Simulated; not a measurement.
# Pa₂O₃ in the La2O3-type structure

Method: PBE+U (U_eff = 3 eV on Pa 5f), scalar-relativistic; collinear spin; PAW, 420 eV, 8×8×4 k-mesh, Gaussian smearing of 0.05 eV. The datasets are the program's generated set soft_2.

```xyz
5
Lattice="3.7218 -0.0001 0.0011 -1.8610 3.2233 0.0000 -0.0015 -0.0009 6.3675" Properties=species:S:1:pos:R:3 pbc="T T T"
Pa   -0.0005    2.1486    1.4779
Pa    1.8598    1.0738    4.8906
O     0.0000    0.0000    0.0000
O    -0.0009    2.1484    3.9767
O     1.8602    1.0740    2.3919
```

This is a trial structure made by placing the elements on a prototype's sites, so it needn't be the stable form.

Magnetic state: antiferromagnetic, site spin moments Pa 0.80, -0.80 μB.

The cell is relaxed to zero pressure at this level.

The cell has space group P-3m1 (read at 0.01 Å). In it the stress is 0.01, 0.01, -0.01, 0.00, 0.00, 0.00 GPa and the largest force component 0.001 eV/Å. Each change below starts from this cell, without further relaxation. Stress is in GPa, positive in compression, in the order xx, yy, zz, yz, xz, xy; energies are counted from the cell above and are free energies with the smearing's entropy, which match forces and stress in a metal.

**Question.** What happens when atom 5 (O) is moved by 0.08 Å along y?

**Answer.** The energy changes by 22.2 meV per cell, and the force on it along the shift is -0.540 eV/Å (−F/u = 6.75 eV/Å²). Stress: 1.33, -1.07, 0.12, -0.30, 0.00, 0.00.
```tsv
atom	Fx (eV/Å)	Fy	Fz
Pa1	0.000	0.313	-0.035
Pa2	0.000	0.051	-0.002
O3	0.000	0.026	-0.004
O4	-0.001	0.151	0.016
O5	0.001	-0.540	0.025
```
In a harmonic crystal the energy would rise by −½F·u = ½ × 6.75 × 0.08² eV = 21.6 meV, which matches.

**Question.** What stress follows from an engineering strain of -2 % in yy, atoms carried along?

**Answer.** 2.79, 5.60, 2.40, 0.37, 0.00, 0.00 GPa; the energy changes by 26.1 meV per cell. Spin moments: Pa 0.78, -0.78 μB.
| atom | Fx (eV/Å) | Fy | Fz |
| --- | --- | --- | --- |
| Pa1 | 0.000 | -0.049 | -0.191 |
| Pa2 | 0.000 | 0.049 | 0.191 |
| O3 | 0.000 | 0.000 | 0.000 |
| O4 | 0.000 | -0.165 | -0.113 |
| O5 | 0.000 | 0.165 | 0.113 |
The change of the stress over the strain gives a clamped-atom stiffness of about 280 GPa for this component, a secant value that lies under the elastic constant in tension and over it in compression, by several per cent for each per cent of strain.
In a harmonic crystal the energy would rise by V(½Cε² − σ₀ε), with σ₀ the stress of the unstrained cell, = 26.7 meV, which matches.

**Question.** All atoms and the cell are disturbed at random:
```xyz
5
Lattice="3.7420 0.0006 -0.0284 -1.8705 3.2652 0.0260 -0.0519 0.0214 6.3796" Properties=species:S:1:pos:R:3 pbc="T T T"
Pa    0.1664    2.1493    1.5575
Pa    1.7786    1.1860    4.8390
O     0.0491    0.1130   -0.0662
O    -0.2212    1.9758    4.0749
O     1.8663    1.1502    2.3492
```
Give the energy change, the stress and the forces.

**Answer.** 712.0 meV per cell; stress 10.33, -1.18, 3.12, -3.40, 2.64, 0.90 GPa.
| atom | Fx (eV/Å) | Fy | Fz |
| --- | --- | --- | --- |
| Pa1 | -1.402 | 0.718 | -0.830 |
| Pa2 | -1.033 | -1.370 | 1.137 |
| O3 | -0.151 | -0.412 | 0.290 |
| O4 | 2.031 | 2.024 | -1.026 |
| O5 | 0.555 | -0.960 | 0.429 |

With a Hubbard U or exact exchange the result depends on the state in which the open shell ends, and a lower one can't be excluded. For elements this heavy, spin–orbit coupling would shift levels and gaps; it isn't included here. Site moments are of spin, integrated over atomic spheres. Outside insulating oxides and halides a U of this size tends to overlocalise the f electrons and swell the cell by several per cent or more; the magnetism that it makes in a metal isn't a prediction either.

Run times: 4 timed runs behind this (inputs of 5 atoms) took 39 to 90 s of wall time each, on 4 threads (processor not recorded). The program was a development build.
